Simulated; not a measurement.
**Data sheet: ReB$_{2}$ (DFT)**

ReB2:
```
CELL_PARAMETERS angstrom
      2.92936     0.00000     0.00000
     -1.46468     2.53690     0.00000
      0.00000     0.00000     3.45813
ATOMIC_POSITIONS crystal
  Re 0.00000 0.00000 0.00000
  B  0.33333 0.66667 0.50000
  B  0.66667 0.33333 0.50000
```

Space group P6/mmm (No. 191); conventional cell a = 2.929 Å, b = 2.929 Å, c = 3.458 Å, α = 90.00°, β = 90.00°, γ = 120.00°.

Method: PBEsol (plane waves, PAW). The cell and atoms are relaxed at this level. Other levels are named where they apply.

**Cell and energy**

```yaml
volume_per_atom: 8.57 Å³
density: 13.43 g/cm³
Formation energy from the elements (no fitted shifts): 0.18 eV/atom
```

**Electronic structure**

```yaml
electronic_character: metallic (no gap)
Density of states at the Fermi level: 0.35 states/eV per atom (mean over ±0.08 eV)
Gap with spin–orbit coupling: none (metallic)
```

**Mechanics**

```yaml
Bulk modulus (Birch–Murnaghan fit): 339 GPa
Pressure derivative B′: 4.2
Elastic constants (relaxed ions, GPa): C11 = 653, C12 = 224, C13 = 190, C33 = 567, C44 = 17.2
mechanical_stability: stable (all eigenvalues of C positive)
```

**Phonons**

```yaml
highest_zone_centre_frequency: 114.3 meV
zone_centre_stability: unstable, softest mode 133i cm⁻¹
```

A made-up cell: these elements were put on the sites of a structure type; neither database checked (COD, Materials Project) lists it. COD files the formula under space group No. 194, so this cell is another polymorph or a model. Its standing as an ambient phase is unchecked. The PBEsol relaxation kept the symmetry of its start. No spin polarisation was allowed. As this level gives no gap, shear constants depend on the k-mesh and smearing (Fermi–Dirac, 0.1 eV here). As this level gives no gap, phonon frequencies hold no LO–TO term and depend on the k-mesh and smearing (Fermi–Dirac, 0.1 eV here). On the denser mesh and wider smearing of the elastic run this cell carries a stress of 0.7 GPa. The references are the lowest solids computed at this level, not always the standard phases. Spin–orbit coupling is left out wherever it is not named.

Potentials: the earlier of the program's two PAW sets. The files were generated under PBE; for other functionals the program regenerates the frozen cores, and for LDA and PBEsol the local potential too.
